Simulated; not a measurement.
**Polymorphs of Cs**

11 relaxations of Cs ended in 3 distinct structures. Computed with PBEsol (plane waves to 420 eV, PAW, scalar-relativistic).

| # | space group | Pearson | type | E − E(lowest) (eV/atom) | V (Å³/atom) | coordination | runs ending here |
|---|---|---|---|---|---|---|---|
| 1 | Im-3m | cI2 | bcc (W type) | 0.00 | 108.32 | Cs 8 (cubic) | 6 |
| 2 | Fm-3m | cF4 | fcc (Cu type) | 0.00 | 108.79 | Cs 12 (cuboctahedral) | 4 |
| 3 | R-3m | hR3 | – | 0.00 | 109.37 | – | 1 |

Coordination numbers (neighbours up to the widest gap in distance over summed covalent radii, below 1.35; n+m marks a second, longer set). All are gapless at this level. Im-3m, cI2, bcc (W type) is the lowest of the structures calculated here, level within the accuracy with Fm-3m, cF4, fcc (Cu type); R-3m, hR3.

```cif
data_Cs2
_chemical_formula_sum 'Cs2'
_space_group_name_H-M_alt 'Im-3m'
_space_group_IT_number 229
_space_group_name_Hall '-I 4 2 3'
_cell_length_a 6.00594
_cell_length_b 6.00594
_cell_length_c 6.00594
_cell_angle_alpha 90.000
_cell_angle_beta 90.000
_cell_angle_gamma 90.000
loop_
_atom_site_label
_atom_site_type_symbol
_atom_site_symmetry_multiplicity
_atom_site_Wyckoff_symbol
_atom_site_fract_x
_atom_site_fract_y
_atom_site_fract_z
_atom_site_occupancy
Cs1 Cs 2 a 0.00000 0.00000 0.00000 1
```
(The calculation used a cell of 1 atom; values per cell refer to that cell.)

Each run could gain symmetry but not lose that of its start, so entries can be saddle points. From databases, or of a type measured for this composition: Im-3m, cI2, bcc (W type); Fm-3m, cF4, fcc (Cu type); the others are generated cells (placed on structure types, drawn at random, substituted or restacked) that were not matched to a known phase here. Energies are at zero temperature and pressure, without zero-point motion. No spin polarisation in the result.
